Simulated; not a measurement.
Consider the following.

B:
```xyz
4
Lattice="-2.3163 2.3163 2.3163 2.3163 -2.3163 2.3163 2.3163 2.3163 -2.3163" Properties=species:S:1:pos:R:3 pbc="T T T"
B      1.7372     0.5791    -0.5791
B      0.5791    -0.5791     1.7372
B     -0.5791     1.7372     0.5791
B      0.5791     0.5791     0.5791
```

This is the PBEsol-relaxed structure.

Q: All from DFT-PBEsol with PAW potentials, unless another level is named. Give the electron effective mass.

A: 0.56, 0.56, 2.7 mₑ (principal values).

Q: Next, the band gap?

A: 1.41 eV (indirect).

Q: Predict the valence-band maximum.

A: on the P–H line, 17 % of the way from P.

Q: Give the conduction-band minimum.

A: on the Γ–P line, 21 % of the way from Γ (8 equivalent valleys).

Space group I4_132. The start of the workflow was typed in or built on a structure type; neither database checked (COD, Materials Project) lists it. It is not the phase usual at ambient conditions (space group No. 166). The PBEsol relaxation kept the symmetry of its start; phonons on a q-mesh show weakly imaginary modes.

Potentials: the earlier of the program's two PAW sets. The files were generated under PBE; for other functionals the program regenerates the frozen cores, and for LDA and PBEsol the local potential too.
